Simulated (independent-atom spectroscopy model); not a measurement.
## Li₄Mn₃VP₄O₁₆: X-ray fluorescence

Material: Li₄Mn₃VP₄O₁₆, density 3.317 g/cm³ (from a DFT-relaxed cell). Calculated with the Sherman equation for a thick sample under monochromatic light: primary fluorescence only, ideal detector. Only a fixed set of main lines is modelled (Kα, Kβ; from Sc Lℓ, Lη, Lα, Lβ1-4,6,15, Lγ1-3; from Gd Mα and Mβ, which are rough), and Siegbahn partners within 80 eV are merged at their weighted mean. Lines under 1 keV or 0.3 % are left out.

Input settings:

```yaml
task: "xrf"
elements: ["Li", "Mn", "V", "P", "O"]
counts: [4, 3, 1, 4, 16]
density: 3.317   # g/cm^3
photon_energy: 17.479   # keV
incidence_angle: 45   # deg
take_off_angle: 45   # deg
```

Conditions: 17.479 keV photons, incidence 45°, take-off 45° from the surface.

```
energy (keV)  assignment  relative intensity  depth (μm)
       2.010     P Kα1,2                0.58         2.6
       4.950     V Kα1,2                17.9          16
       5.427     V Kβ1,3                 3.0          20
       5.895    Mn Kα1,2               100.0          18
       6.490    Mn Kβ1,3                16.8          22
```

The depth is the 1/e sampling depth of each line in this geometry.

No peak is listed for Li, O: its lines are not excited, lie outside the range or fall under the cut.
